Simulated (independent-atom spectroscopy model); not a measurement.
Line intensities are computed for a thin foil, without absorption or detector efficiency. Only a fixed set of main lines is modelled (Kα, Kβ; from Sc Lℓ, Lη, Lα, Lβ1-4,6,15, Lγ1-3; from Gd Mα and Mβ, which are rough), and Siegbahn partners within 80 eV are merged at their weighted mean. Lines under 0.5 % are left out. Conditions: 60 keV beam, spectrum up to 10 keV.

Q: Every element of the compound shows at least one peak. Which elements are present, and in what ratio?

```tsv
energy (keV)	relative intensity
0.525	100.0
0.556	2.1
0.568	0.61
0.637	15.6
0.648	4.8
0.678	6.9
0.693	1.8
0.720	0.95
0.776	79.1
0.791	22.6
0.866	4.3
5.895	19.4
6.490	2.6
6.925	72.6
7.649	9.8
```

In this model the signal per atom, relative to the largest, is 0.632 for the peak at 0.525, 0.983 for the peak at 5.895, 1.00 for the peak at 0.776.

A: MnCo₄O₈. Assignments: 0.525 O Kα1,2, 0.556 Mn Lℓ, 0.568 Mn Lη, 0.637 Mn Lα1,2, 0.648 Mn Lβ1, 0.678 Co Lℓ, 0.693 Co Lη, 0.720 Mn Lβ3,4, 0.776 Co Lα1,2, 0.791 Co Lβ1, 0.866 Co Lβ3,4, 5.895 Mn Kα1,2, 6.490 Mn Kβ1,3, 6.925 Co Kα1,2, 7.649 Co Kβ1,3. Intensity over signal per atom gives O 100.0/0.632 ≈ 160, Mn 19.4/0.983 ≈ 20, Co 79.1/1.00 ≈ 79, in the ratio 8 : 1 : 4.
